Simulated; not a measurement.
Relaxed KNbO₃ (cubic perovskite):

```yaml
crystal:
  lattice:
    - [4.02640, 0.00000, 0.00000]
    - [0.00000, 4.02640, 0.00000]
    - [0.00000, 0.00000, 4.02640]
  atoms:
    - { symbol: K, position: [0.00000, 0.00000, 0.00000] }
    - { symbol: Nb, position: [0.50000, 0.50000, 0.50000] }
    - { symbol: O, position: [0.00000, 0.50000, 0.50000] }
    - { symbol: O, position: [0.50000, 0.50000, 0.00000] }
    - { symbol: O, position: [0.50000, 0.00000, 0.50000] }
```

The atoms are displaced by Q × the pattern below (from a DFPT mode at Γ, largest move 1; Q in Å), at fixed cell. It is one choice among 3 degenerate patterns.

```json
[
 {"atom": "K1", "x": "0.000", "y": "0.000", "z": "0.035"},
 {"atom": "Nb2", "x": "0.000", "y": "0.000", "z": "-0.401"},
 {"atom": "O3", "x": "0.000", "y": "0.000", "z": "0.621"},
 {"atom": "O4", "x": "0.000", "y": "0.000", "z": "1.000"},
 {"atom": "O5", "x": "0.000", "y": "0.000", "z": "0.621"}
]
```

Computed with PBE (plane waves to 420 eV, PAW, scalar-relativistic). k mesh 8×8×8 (Γ-centred), fixed occupations. KNbO3 is run without spin polarisation. KNbO3 was relaxed with its symmetry unable to fall. This is a high-temperature form of KNbO3. The zero of ΔE is the undisplaced structure.

Give the computed ΔE (meV/cell) at Q (Å) = -0.088, 0.029, 0.059, 0.117, 0.176.


```
Q (Å)   ΔE (meV/cell)
------  -------------
-0.088          -19.9
0.029            -3.7
0.059           -12.4
0.117           -17.2
0.176            64.6
```

(For displaced atoms, the force is minus the slope of the energy, and its curvature is a force constant, which sets phonon frequencies.)
